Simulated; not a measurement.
## Structures of KPd: which is lowest?

Plane-wave DFT with scalar-relativistic PAW potentials, cutoff 420 eV, Γ-centred meshes chosen by cell and gap, Gaussian smearing with energies taken to zero width. Every cell was relaxed (cell and atoms) in a run of its own, within the symmetry of its start. Functional: PBEsol.

Relaxed structures (starts from databases or built by putting these elements on another compound's sites):
A. P-6m2, 2 atoms in the computed cell, a = 3.064 Å, c = 5.161 Å; sites (symmetry × multiplicity) K -6m2 × 1, Pd -6m2 × 1; start: built
B. Pm-3m, 2 atoms in the computed cell, a = 3.656 Å; sites (symmetry × multiplicity) K m-3m × 1, Pd m-3m × 1; start: built

Task: Rank them by energy. Could pressure change the order?

Result:
| structure | group | E − E(lowest) (meV/atom) | V (Å³/atom) | gap on mesh (eV) |
| --- | --- | --- | --- | --- |
| A | P-6m2 | 0.0 | 20.99 | 0.00 |
| B | Pm-3m | 127 | 24.43 | 0.00 |

A is lowest, 127 meV/atom under B. The lowest is also the densest of these, so pressure wouldn't bring one of the others in at first order. Other structures may lie lower than all of these, and vibrations aren't counted.

Of two timed runs behind this (PBEsol cell relaxation; inputs of 2 atoms), the shorter took 9.6 s of wall time and the longer 57 s, on one thread of Arm Neoverse V1 (where recorded). Some hosts were shared, so the times are rough. The program was a development build.
